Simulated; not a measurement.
Consider the following.

Starting cell, LaF$_{3}$ (space group P6_3/mmc):

```
CELL_PARAMETERS angstrom
      4.07650     0.00000     0.00000
     -2.03825     3.53035     0.00000
      0.00000     0.00000     7.20695
ATOMIC_POSITIONS crystal
  La 0.66667 0.33333 0.25000
  La 0.33333 0.66667 0.75000
  F  0.33333 0.66667 0.41900
  F  0.66667 0.33333 0.58100
  F  0.66667 0.33333 0.91900
  F  0.33333 0.66667 0.08100
  F  0.00000 0.00000 0.75000
  F  0.00000 0.00000 0.25000
```

The atoms are displaced by Q × the pattern below (from a DFPT mode at Γ, largest move 1; Q in Å), at fixed cell. It is one choice among 2 degenerate patterns.

```
atom      x       y      z
----  -----  ------  -----
F3    0.000  -1.000  0.000
F4    0.000   1.000  0.000
F5    0.000  -1.000  0.000
F6    0.000   1.000  0.000
```

Atoms not listed stay in place.

Computed with LDA (plane waves to 420 eV, PAW, scalar-relativistic). k mesh 9×9×5 (Γ-centred), Fermi-Dirac smearing 0.05 eV. E stands for the smeared free energy. LaF3 is run without spin polarisation. LaF3 was relaxed with its symmetry unable to fall. This is one of several known forms of LaF3; the measured ambient cells at hand have space group No. 165. The zero of ΔE is the undisplaced structure.

The scan covers Q from -0.180 to 0.180 Å in 13 points.

**Question.** Is the energy the same for equal positive and negative displacements?

**Answer.** Even: the same for both signs.

**Question.** Which space group does the distorted structure have?

**Answer.** C2/m (No. 12), lowered from P6_3/mmc.

**Question.** What is the energy change at Q = 0.180 Å?

**Answer.** 321 meV/cell.

**Question.** What harmonic wavenumber does the curvature at Q = 0 give?

**Answer.** 261 cm⁻¹.

(A displaced cell: forces are minus the slopes of the energy, force constants its curvatures, and phonons follow from these.)
